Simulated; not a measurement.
Cs₂P₂Pd:
```yaml
crystal:
  lattice:
    - [3.45427, -7.49904, 0.00000]
    - [3.45427, 7.49904, 0.00000]
    - [0.00000, 0.00000, 6.21955]
  atoms:
    - { symbol: Cs, position: [0.78749, 0.21251, 0.25000] }
    - { symbol: Cs, position: [0.21251, 0.78749, 0.75000] }
    - { symbol: Cs, position: [0.41721, 0.58279, 0.25000] }
    - { symbol: Cs, position: [0.58279, 0.41721, 0.75000] }
    - { symbol: P, position: [0.94281, 0.74392, 0.25000] }
    - { symbol: P, position: [0.05719, 0.25608, 0.75000] }
    - { symbol: P, position: [0.74392, 0.94281, 0.75000] }
    - { symbol: P, position: [0.25608, 0.05719, 0.25000] }
    - { symbol: Pd, position: [0.00000, 0.00000, 0.00000] }
    - { symbol: Pd, position: [0.00000, 0.00000, 0.50000] }
```

Relaxed with r²SCAN.

**Question.** Give charges and volumes of the independent atoms from Bader basins, r²SCAN in a plane-wave PAW code.

**Answer.** 

| atom | Bader charge (e) | Bader volume (Å³) |
|---|---|---|
| Cs1 | +0.73 | 38.8 |
| Cs3 | +0.76 | 38.6 |
| P5 | -0.64 | 31.0 |
| Pd9 | -0.20 | 21.8 |

Space group Cmcm. The first step of the workflow began from a Materials Project structure, measured or hypothetical; the Crystallography Open Database copy checked does not list it. Its standing as an ambient phase is unchecked. The r²SCAN relaxation kept the symmetry of its start; its stability against distortions is not shown here. No spin polarisation was allowed. Scalar-relativistic: spin–orbit coupling is off unless named, which matters more the heavier the elements.

Potentials: the later of the program's two PAW sets.
